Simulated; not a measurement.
The elements of this relaxed trial crystal are hidden behind letters.

```
lattice vectors (Å)
   0.0000    6.0271    6.0271
   6.0271    0.0000    6.0271
   6.0271    6.0271    0.0000
fractional positions
X 0.5000 0.5000 0.5000
X 0.7500 0.7500 0.7500
Z 0.6250 0.6250 0.1250
Z 0.6250 0.6250 0.6250
Z 0.6250 0.1250 0.6250
Z 0.1250 0.6250 0.6250
```

The calculation used DFT PBE, scalar-relativistic, plane waves, PAW. Settings of the last relaxation (6-atom cell): 420 eV, 6×6×6 k points, Gaussian smearing of 0.10 eV, no spin polarisation.

- Space group: Fd-3m (No. 227)
- Conventional cell: a = 12.054 Å
- Volume per atom: 72.98 Å³
- Density: 2.64 g/cm³
- Formation energy: +0.16 eV/atom
- Gap on the 6×6×6 mesh of the 6-atom cell: 0 eV (a metal)

Energies are uncorrected and count from the elements' standard states at the same level.

Problem. X is a d-block element of period 5 and Z is a p-block element of period 5. Which elements are they?

Solution. X = Nb, Z = Te, so the formula is NbTe2, here in the beta-cristobalite type. Density times volume gives a mean mass of 2.64 × 72.98/1.6605 = 116.0 u per atom, and this set has 116.0 u. Nb is surrounded by 4 Te at 2.61 Å; around Te lie 2 Nb at 2.61 Å. 

Spin–orbit coupling, which can matter for Te, is left out. Symmetry constrained the relaxation, so the result can be a saddle point. Another cell of NbTe2 relaxed alike, in C2/m (a cell as deposited in COD), lies 0.62 eV/atom lower, so this cell isn't the stable form at this level.

Wall times, where recorded: PBE single point (2 runs, 6 atoms), 2.5 to 34 s each; PBE cell relaxation (3 runs, 6 to 9 atoms), 70 s to 5.2 min each. They ran on one thread of AMD EPYC 9R45 (Zen 5). Launch command: `dft run input.yaml --threads 1 --pin off --max-ram 2560MiB --backend cpu --events-out ev --progress --plain --runs-dir out`. Each time covers all that its run computed. The hosts were shared, so the times are rough. The program was a development build.
